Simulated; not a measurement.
A distorted cell of SrTiO₃ (cubic perovskite):

```yaml
crystal:
  lattice:
    - [7.87298, 0.00000, 0.00000]
    - [3.93649, 3.93649, 0.00000]
    - [3.93649, 0.00000, 3.93649]
  atoms:
    - { symbol: Sr, position: [0.00000, 0.00000, 0.00000] }
    - { symbol: Sr, position: [0.50000, 0.00000, 0.00000] }
    - { symbol: Ti, position: [0.75000, 0.50000, 0.50000] }
    - { symbol: Ti, position: [0.25000, 0.50000, 0.50000] }
    - { symbol: O, position: [0.50000, 0.50000, 0.50000] }
    - { symbol: O, position: [0.00000, 0.50000, 0.50000] }
    - { symbol: O, position: [0.97671, 0.54657, 0.00000] }
    - { symbol: O, position: [0.52329, 0.45343, 0.00000] }
    - { symbol: O, position: [0.02329, 0.00000, 0.45343] }
    - { symbol: O, position: [0.47671, 0.00000, 0.54657] }
```

Level of theory: PBE (plane waves to 420 eV, PAW, scalar-relativistic). k mesh 8×8×8 (Γ-centred), Fermi-Dirac smearing 0.05 eV. Stress and pressure are positive under compression. SrTiO3 is run without spin polarisation. SrTiO3 was relaxed with its symmetry unable to fall. The PAW data are the program's earlier set.

Q: What forces act on the atoms (eV/Å, Cartesian)?

A: 
| atom | Fx | Fy | Fz |
|---|---|---|---|
| Sr1 | 0.000 | 0.000 | 0.000 |
| Sr2 | 0.000 | 0.000 | 0.000 |
| Ti3 | 0.000 | 0.000 | 0.000 |
| Ti4 | 0.000 | 0.000 | 0.000 |
| O5 | 0.000 | 0.000 | 0.000 |
| O6 | 0.000 | 0.000 | 0.000 |
| O7 | 0.000 | -0.017 | 0.000 |
| O8 | 0.000 | 0.017 | 0.000 |
| O9 | 0.000 | 0.000 | 0.017 |
| O10 | 0.000 | 0.000 | -0.017 |

Q: Give the stress tensor in GPa and the pressure.

A: 
```
   0.45     0.00     0.00
   0.00    -0.67     0.00
   0.00     0.00    -0.67
```
The pressure, a third of the trace, is -0.30 GPa.

(A displaced cell: forces are minus the slopes of the energy, force constants its curvatures, and phonons follow from these.)
